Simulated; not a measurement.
Ta$_{2}$O$_{5}$:
```xyz
7
Lattice="3.6492 0.0000 0.0000 0.0000 3.8371 0.0000 0.0000 0.0000 6.3651" Properties=species:S:1:pos:R:3 pbc="T T T"
O      0.0000     0.0000     2.0429
O      0.0000     0.0000     4.3222
O      1.8246     1.9186     3.1825
Ta     1.8246     0.0000     3.1825
O      1.8246     0.0000     0.0000
Ta     0.0000     0.0000     0.0000
O      0.0000     1.9186     0.0000
```

This is the LDA-relaxed structure. Cartesian axes are those of the cell as given.

Problem. All from LDA in a plane-wave PAW code, unless another level is named. Predict the electronic dielectric constant ε∞ (DFPT).

Solution. 6.97 (xx), 7.79 (yy), 5.37 (zz).

Problem. And the Born charges (a third of the trace)?

Solution. O -3.70 to -3.27, Ta +8.59 to +8.65 e.

Space group Pmmm. The workflow started from an entry of the Crystallography Open Database (COD); the relaxed space group is not among those it files for this formula. COD files the formula under space group No. 49, so this cell is another polymorph or a model. Whether it is the stable phase at ambient conditions was not checked. The cell was relaxed with LDA under the symmetry of its start. At this level the phase is dynamically unstable (imaginary phonons). No spin polarisation was allowed. Spin–orbit coupling is left out wherever it is not named.

Potentials: the later of the program's two PAW sets.
